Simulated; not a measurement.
SnS:
Space group Cmcm (No. 63); a = 3.811 Å, b = 12.171 Å, c = 5.790 Å, α = β = γ = 90.00°

```json
[
 {"atom": "Sn", "site": "4c", "symmetry": "m2m", "x": "0.0000", "y": "0.1586", "z": "0.2500"},
 {"atom": "S", "site": "4c", "symmetry": "m2m", "x": "0.0000", "y": "0.1950", "z": "0.7500"}
]
```
(The calculation used a cell of 4 atoms; values per cell refer to that cell.)

Relaxed at zero pressure with PBE in a plane-wave PAW code.

Q: The volume is raised by 6 % and shape and atoms relax at that volume. What pressure results, and how do the axes share the change?

A: -0.1 GPa; a 0.1 %, b 5.6 %, c 0.3 %; the energy rises by 1 meV/atom.

Q: The gap sampled on the k-mesh is 1.20 eV before. And after?

A: 1.35 eV.

Q: Give the new structure.

A: 
Space group Cmcm (No. 63); a = 3.8153 Å, b = 12.8550 Å, c = 5.8046 Å, α = 90.00°, β = 90.00°, γ = 90.00°

| atom | site | symmetry | x | y | z |
|---|---|---|---|---|---|
| Sn | 4c | m2m | 0.0000 | 0.1641 | 0.2500 |
| S | 4c | m2m | 0.0000 | 0.1975 | 0.7500 |

The phase is kept; no other phase was compared at this pressure.

The first step of the workflow began from a Materials Project structure, measured or hypothetical; the Crystallography Open Database files this formula in space group No. 63, but the cells were not matched. It is not the phase usual at ambient conditions (space group No. 62). The PBE relaxation kept the symmetry of its start; whether a distortion lowers the energy is not shown. A crystal of weakly bound layers computed without a dispersion correction: the cell and the soft elastic constants depend strongly on that. Spin–orbit coupling is left out wherever it is not named.

Potentials: the later of the program's two PAW sets.
